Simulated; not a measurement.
Method: r²SCAN, scalar-relativistic; no spin polarisation; PAW, 600 eV, 8×8×8 k-mesh, Gaussian smearing of 0.05 eV. The datasets are the program's generated set soft_2.

A compound XSi2 has these computed properties.

```yaml
Space_group: I4_1/amd (No. 141)
Conventional_cell: a = 4.837 Å, b = 4.837 Å, c = 14.382 Å, α = 90.00°, β = 90.00°, γ = 90.00°
Volume: 28.04 Å³/atom
Band_gap: zero (metallic)
Density_of_states_at_the_Fermi_level: 0.27 states/(eV·atom)
Bader_charges: X 1.26; Si -0.63 e
Formation_energy_from_the_elements_0_K_uncorrected: -0.22 eV/atom
Bulk_modulus_Birch–Murnaghan: 42 GPa
Pressure_derivative_B0′: 4.8
```

Sites: X on 4a, Si on 8e.

**Question.** Which element is X?
A. Fr
B. Th
C. Ac
D. Ra

**Answer.** D. X is Ra, so the compound is RaSi2.

The start was a prototype's sites filled with these elements, not a measured cell.

Scalar-relativistic only: spin–orbit splittings of the heavy atoms' levels are missing.

Wall-clock times with 6 atoms in the input, where recorded: r2SCAN single point, 60 s; r2SCAN fixed-volume relaxation (5 runs), 61 to 68 s each. They ran on 8 threads (processor not recorded). This isn't a like-for-like benchmark. The program was a development build.
